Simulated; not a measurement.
KAgBr2, ordered on the rocksalt lattice (R-3m) with 4 atoms a cell, relaxed with r2SCAN, was run under altered settings. All numbers are computed, without spin polarisation but where a row says otherwise.

```xyz
4
Lattice="2.1856 1.2619 7.0693 -2.1856 1.2619 7.0693 0.0000 -2.5237 7.0693" Properties=species:S:1:pos:R:3 pbc="T T T"
K     2.1856    1.2619    7.0693
Ag    0.0000    0.0000   10.6040
Br    0.0000    0.0000    5.0417
Br    0.0000    0.0000   16.1663
```

The base run's other keys:
```yaml
kpoints:
  mp_grid: { grid: [6, 6, 6] }
hamiltonian:
  xc: pbe
scf:
  occupations: { method: fixed }
  n_extra_bands: 5
```

It takes 6 iterations with 2291 plane waves at 420 eV and 32 k points, and leaves a mean stress of +0.92 GPa. The gap over this mesh is 2.247 eV.

Outcomes, with energy and stress as changes against the base:

| setting | outcome | ΔF (meV/atom) | Δ mean stress (GPa) | gap on the mesh (eV) | iterations |
| --- | --- | --- | --- | --- | --- |
| scf.occupations: methfessel_paxton 0.001 | converged | 0.0 | 0.00 | 2.247 | 6 |
| basis.ecutrho_ratio: 1 | converged, warned | -45 | +1.20 | 2.221 | 6 |
| hamiltonian.dispersion: d3bj | converged | -276 | -1.56 | 2.247 | 6 |
| scf.occupations: gaussian 0.001 | converged | 0.0 | 0.00 | 2.247 | 6 |
| basis.ecutwfc: 0 | refused | – | – | – | – |
| basis.ecutwfc: 500 | converged | -0.9 | 0.00 | 2.247 | 6 |
| scf.max_iter: 2 | not converged | – | – | – | 2 |
| scf.mixing.ndim: 1 | converged | 0.0 | 0.00 | 2.247 | 15 |
| scf.occupations: gaussian 0.05 | converged | 0.0 | 0.00 | 2.247 | 6 |
| accuracy: low | converged | 0.0 | 0.00 | 2.247 | 6 |
| scf.eigensolver.kind: dense | refused | – | – | – | – |
| scf.mixing.ndim: 2 | converged | 0.0 | 0.00 | 2.247 | 7 |
| hamiltonian.xc: pw91 | refused | – | – | – | – |
| hamiltonian.xc: b3pw | refused | – | – | – | – |

A dash marks a value that wasn't obtained or can't be compared. Stress is positive in compression.

- basis.ecutrho_ratio: 1. The free energy moves by -45 meV an atom, the mean stress by +1.20 GPa and the gap on the mesh by -0.026 eV (to 2.221). A density grid this coarse aliases the density, so the change is an error. Warned: cutoff below recommended.
- hamiltonian.dispersion: d3bj. The free energy moves by -276 meV an atom, the mean stress by -1.56 GPa and the gap on the mesh by 0.000 eV (to 2.247). A pairwise correction adds to energy, forces and stress and leaves the bands alone.
- basis.ecutwfc: 0. It is rejected at once. Error: invalid value for `basis.ecutwfc`: must be finite and > 0; got 0 eV
- scf.max_iter: 2. No converged result was reached. It stopped after 2 iterations; the base needs 6. Nothing that it printed is a property of the solid. Error: did not converge after 2 iterations: dr2 = 1.19e-4 (threshold 1.00e-7), under the density mixer `msr1`, which `scf.mixing.algorithm: auto` chose by the deck's other keys (type `scf.mixing.algorithm: msr1` to keep it) […]
- scf.eigensolver.kind: dense. The program doesn't start. Error: memory limit exceeded: the `scf loop` phase needs 4.71 GiB against the run's memory maximum of 3.60 GiB; largest carriers: dense eigenproblem matrices 2.50 GiB, dense eigenproblem work in flight 1.63 GiB, unmodelled-tail allowance 0.36 GiB, projector tables 0.09 GiB, projector lines and product scratch 0.04 GiB […]
- hamiltonian.xc: pw91. The program doesn't start. Error: YAML parse error: line 14 column 7: hamiltonian.xc: unknown variant `pw91`, expected one of […]
- hamiltonian.xc: b3pw. It is rejected at once. Error: YAML parse error: line 14 column 7: hamiltonian.xc: unknown variant `b3pw`, expected one of […]

Within 1 meV an atom, 0.1 GPa and 0.005 eV of the base stay: scf.occupations: methfessel_paxton 0.001; scf.occupations: gaussian 0.001; basis.ecutwfc: 500; scf.mixing.ndim: 1; scf.occupations: gaussian 0.05; accuracy: low; scf.mixing.ndim: 2.

The runs are scalar-relativistic, without spin-orbit coupling.
